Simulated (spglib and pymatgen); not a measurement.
**CoAs$_{3}$ in Im-3**

Space group Im-3 (No. 204); a = b = c = 8.1982 Å, α = β = γ = 90.00°

| atom | site | symmetry | x | y | z |
|---|---|---|---|---|---|
| Co | 8c | .-3. | 0.2500 | 0.2500 | 0.2500 |
| As | 24g | m.. | 0.0000 | 0.1508 | 0.3415 |

### Question
Generate every atomic position in the conventional cell.

### Answer
32 atoms, in fractional coordinates:

```
atom       x       y       z
----  ------  ------  ------
Co    0.2500  0.2500  0.2500
Co    0.2500  0.2500  0.7500
Co    0.2500  0.7500  0.2500
Co    0.2500  0.7500  0.7500
Co    0.7500  0.2500  0.2500
Co    0.7500  0.2500  0.7500
Co    0.7500  0.7500  0.2500
Co    0.7500  0.7500  0.7500
As    0.0000  0.1508  0.3415
As    0.0000  0.1508  0.6585
As    0.0000  0.8492  0.3415
As    0.0000  0.8492  0.6585
As    0.1508  0.3415  0.0000
As    0.1508  0.6585  0.0000
As    0.1585  0.5000  0.3492
As    0.1585  0.5000  0.6508
As    0.3415  0.0000  0.1508
As    0.3415  0.0000  0.8492
As    0.3492  0.1585  0.5000
As    0.3492  0.8415  0.5000
As    0.5000  0.3492  0.1585
As    0.5000  0.3492  0.8415
As    0.5000  0.6508  0.1585
As    0.5000  0.6508  0.8415
As    0.6508  0.1585  0.5000
As    0.6508  0.8415  0.5000
As    0.6585  0.0000  0.1508
As    0.6585  0.0000  0.8492
As    0.8415  0.5000  0.3492
As    0.8415  0.5000  0.6508
As    0.8492  0.3415  0.0000
As    0.8492  0.6585  0.0000
```

The structure is the DFT-relaxed one (GGA, GGA+U or r2SCAN) of Materials Project entry mp-452. (spglib and pymatgen; tolerance 0.01 Å.)
